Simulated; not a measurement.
One stationary structure of Be. Space group P6₃/mmc (No. 194), hcp (Mg type). Level of theory: r2SCAN (plane waves to 500 eV, PAW, scalar-relativistic).

```cif
data_Be2
_chemical_formula_sum 'Be2'
_space_group_name_H-M_alt 'P 1'
_space_group_IT_number 1
_cell_length_a 2.26312
_cell_length_b 2.26312
_cell_length_c 3.56311
_cell_angle_alpha 90.000
_cell_angle_beta 90.000
_cell_angle_gamma 120.000
loop_
_space_group_symop_operation_xyz
  'x, y, z'
loop_
_atom_site_label
_atom_site_type_symbol
_atom_site_fract_x
_atom_site_fract_y
_atom_site_fract_z
_atom_site_occupancy
Be1 Be 0.33333 0.66667 0.25000 1
Be2 Be 0.66667 0.33333 0.75000 1
```

- Volume per atom = 7.90 Å³
- Density = 1.89 g/cm³
- Band gap = zero (metallic)
- Density of states at the Fermi level = about 0.037 states/eV/atom (0.05 eV Fermi–Dirac broadening, 23×23×13 k-mesh)
- Shortest distances = Be–Be 2.21 Å
- k-mesh = 23×23×13

No spin polarisation in the result.

The run could not lose the symmetry of its start.

It was reached from a disturbed copy of a Im-3m (No. 229) cell (bcc (W type)), against which it lies -0.10 eV/atom.
